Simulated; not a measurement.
Pt (simple cubic, Pm-3m) at seven volumes, plane-wave PAW PBEsol, scaled uniformly. One row is withheld.

| V (Å³/atom) | P (GPa) |
|---|---|
| 15.757 | 26.20 |
| 16.277 | 15.80 |
| 16.796 | 7.19 |
| 17.316 | 0.00 |
| 17.835 | -6.00 |
| 18.355 | ? |
| 18.874 | -14.91 |

Fit the shown pressures and predict the withheld one.

P = (3/2)B₀(x^(7/2) − x^(5/2))[1 + (3/4)(B′ − 4)(x − 1)] with x = (V₀/V)^(2/3). Least squares on the six rows gives V₀ = 17.315 Å³/atom, B₀ = 217 GPa, B′ = 5.24. At V = 18.355, x = 0.9619 and P = -10.86 GPa. The run itself gave -10.92 GPa.

A made-up cell: these elements were put on the sites of a structure type; neither database checked (COD, Materials Project) lists it. It is not the phase usual at ambient conditions (space group No. 225). The PBEsol relaxation kept the symmetry of its start; whether a distortion lowers the energy is not shown. No spin polarisation was allowed. Spin–orbit coupling is left out wherever it is not named.

Potentials: the earlier of the program's two PAW sets. The files were generated under PBE; for other functionals the program regenerates the frozen cores, and for LDA and PBEsol the local potential too.
